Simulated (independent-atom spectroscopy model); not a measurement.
Simulated characterisation of TiAu

Density 11.812 g/cm³ (from a cell in the Crystallography Open Database); formula mass 245 g/mol; mass fractions Ti 19.5 %, Au 80.5 %.

**X-ray optical constants.** With n = 1 − δ + iβ, δ and β are computed by summing Henke factors over the formula unit; they are rough near edges. The attenuation length counts photoabsorption alone, and no critical angle is given where β exceeds 0.3 δ.

```
hν (eV)          δ          β  attenuation length (μm)  critical angle (°)
   54.2  1.885e-01  1.676e-01                   0.0109                   –
    111  4.963e-02  1.617e-02                   0.0550                   –
  929.7  1.636e-03  7.903e-04                    0.134                   –
 1253.6  9.772e-04  3.044e-04                    0.259                   –
 2984.3  1.845e-04  6.985e-05                    0.473                   –
 6403.8  4.740e-05  6.784e-06                     2.27               0.558
 6930.3  4.057e-05  5.100e-06                     2.79               0.516
 8047.8  3.004e-05  2.962e-06                     4.14               0.444
```

The total electron density is 2.93 per Å³.

**Photon attenuation.** Computed as the mass-weighted sum of elemental attenuation coefficients from the Elam tables.

| hν (keV) | μ/ρ (cm²/g) | half-value layer (mm) | photo (%) | coherent (%) | incoherent (%) |
| --- | --- | --- | --- | --- | --- |
| 10 | 116.7 | 0.00503 | 96.5 | 3.5 | 0.0 |
| 17.48 | 93.80 | 0.00626 | 97.5 | 2.4 | 0.1 |
| 47.5 | 6.941 | 0.0845 | 90.4 | 8.1 | 1.5 |
| 73.7 | 2.252 | 0.261 | 82.8 | 12.4 | 4.8 |
| 100 | 4.203 | 0.140 | 93.5 | 4.0 | 2.5 |
| 140.5 | 1.796 | 0.327 | 89.1 | 5.2 | 5.7 |
| 200 | 0.7671 | 0.765 | 81.2 | 6.4 | 12.4 |
| 356 | 0.2346 | 2.50 | 58.7 | 7.2 | 34.1 |
| 405 | 0.1893 | 3.10 | 52.6 | 7.0 | 40.3 |
| 511 | 0.1351 | 4.34 | 41.9 | 6.3 | 51.8 |

**Electron-excited X-ray lines.** Line intensities are computed for a thin foil, without absorption or detector efficiency. Only a fixed set of main lines is modelled (Kα, Kβ; from Sc Lℓ, Lη, Lα, Lβ1-4,6,15, Lγ1-3; from Gd Mα and Mβ, which are rough), and Siegbahn partners within 80 eV are merged at their weighted mean. Lines under 0.5 % are left out.

Conditions: 120 keV beam, spectrum up to 20 keV.

| energy (keV) | assignment | relative intensity |
| --- | --- | --- |
| 0.395 | Ti Lℓ | 6.3 |
| 0.401 | Ti Lη | 2.2 |
| 0.452 | Ti Lα1,2 | 15.3 |
| 0.458 | Ti Lβ1 | 5.7 |
| 0.529 | Ti Lβ3,4 | 2.1 |
| 2.121 | Au Mα1,2 | 100.0 |
| 2.203 | Au Mβ | 53.6 |
| 4.509 | Ti Kα1,2 | 64.9 |
| 4.932 | Ti Kβ1,3 | 8.4 |
| 8.494 | Au Lℓ | 3.0 |
| 9.628 | Au Lα2 | 6.1 |
| 9.713 | Au Lα1 | 53.5 |
| 10.309 | Au Lη | 0.56 |
| 11.160 | Au Lβ6 | 0.73 |
| 11.205 | Au Lβ4 | 2.7 |
| 11.443 | Au Lβ1 | 20.9 |
| 11.583 | Au Lβ2,15 | 11.1 |
| 11.610 | Au Lβ3 | 3.1 |
| 13.382 | Au Lγ1 | 4.1 |
| 13.709 | Au Lγ2 | 0.68 |
| 13.807 | Au Lγ3 | 0.84 |

**Photoelectron survey.** Simulated survey. Each area is atoms × Dirac-Hartree-Slater cross section × dipole angular factor (unpolarised light) × TPP-2M mean free path, with flat transmission and tabulated elemental binding energies, so there are no chemical shifts. The TPP-2M gap parameter is set to 0, which shortens the paths if the solid is an insulator. Listed are full shells bound by more than 14 eV, with kinetic energy above 150 eV and area above 1 % of the strongest (a doublet is listed only if both partners pass the cuts on binding and kinetic energy, and then whole if its stronger partner passes 1 %); Auger lines and the 2s levels of N, O and F are left out, and shallow levels are bands in real solids.

Conditions: photon energy 1253.6 eV, 90° between source and analyser.

Peaks as binding energy (eV) (assignment, relative intensity): 32.6 (Ti 3p, 9.0), 57.2 (Au 5p3/2, 10.1), 58.7 (Ti 3s, 5.1), 74.2 (Au 5p1/2, 4.1), 83.9 (Au 4f7/2, 100.0), 87.6 (Au 4f5/2, 78.1), 107.2 (Au 5s, 4.5), 335.1 (Au 4d5/2, 84.2), 353.2 (Au 4d3/2, 54.5), 453.8 (Ti 2p3/2, 43.0), 460.2 (Ti 2p1/2, 22.0), 546.3 (Au 4p3/2, 34.8), 560.9 (Ti 2s, 23.3), 642.7 (Au 4p1/2, 10.5), 762.1 (Au 4s, 9.7).
